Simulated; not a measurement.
AgI:
```xyz
2
Lattice="0.0000 3.2883 3.2883 3.2883 0.0000 3.2883 3.2883 3.2883 0.0000" Properties=species:S:1:pos:R:3 pbc="T T T"
Ag     4.9324     4.9324     4.9324
I      0.0000     0.0000     0.0000
```

Tensor components refer to the Cartesian frame of this cell.

Task: Give the high-frequency dielectric tensor and the Born effective charge tensors of the independent atoms from DFPT, the unnamed program at the r²SCAN level (PAW).

Result: 
ε∞:
```
4.63  0.00  0.00
0.00  4.63  0.00
0.00  0.00  4.63
```
Z* of atom 1 (Ag), rows: field, columns: displacement, in e:
```
1.23  0.00  0.00
0.00  1.23  0.00
0.00  0.00  1.23
```
Z* of atom 2 (I), rows: field, columns: displacement, in e:
```
-1.23   0.00   0.00
 0.00  -1.23   0.00
 0.00   0.00  -1.23
```

Static charges for comparison (Bader): Ag1 +0.35, I2 -0.35 e. Born charges measure polarisation by displacement and can exceed these by far.

Space group F-43m (zinc blende). Symmetry was held in the r²SCAN relaxation; phonons on a q-mesh show no instability. The run is not spin-polarised. Spin–orbit coupling is left out wherever it is not named.

Potentials: the later of the program's two PAW sets.
